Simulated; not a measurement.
YN:
```cif
data_N4Y4
_chemical_formula_sum 'N4 Y4'
_space_group_name_H-M_alt 'Fm-3m'
_space_group_IT_number 225
_space_group_name_Hall '-F 4 2 3'
_cell_length_a 4.89582
_cell_length_b 4.89582
_cell_length_c 4.89582
_cell_angle_alpha 90.000
_cell_angle_beta 90.000
_cell_angle_gamma 90.000
loop_
_atom_site_label
_atom_site_type_symbol
_atom_site_symmetry_multiplicity
_atom_site_Wyckoff_symbol
_atom_site_fract_x
_atom_site_fract_y
_atom_site_fract_z
_atom_site_occupancy
N1 N 4 a 0.00000 0.00000 0.00000 1
Y1 Y 4 b 0.50000 0.50000 0.50000 1
```
(The calculation used a cell of 2 atoms; values per cell refer to that cell.)

Relaxed with r²SCAN.

### Question
Give the optical modes at the zone centre with their infrared and Raman activity from DFPT, r²SCAN in a plane-wave PAW code.

### Answer
Transverse frequencies, without the LO–TO term; a row sums one degenerate level.

```csv
ω (cm⁻¹),degeneracy,IR ((D/Å)²/amu),Raman (Å⁴/amu),activity,symmetry
194,3,105.26,0,IR,T1u
```

### Question
How high does the top mode go among those that the LO–TO term moves?

### Answer
552 cm⁻¹ for q along x.

The cell was relaxed with r²SCAN under the symmetry of its start; of distortions, only those at the zone centre were tested. The run is not spin-polarised.

Potentials: the later of the program's two PAW sets.
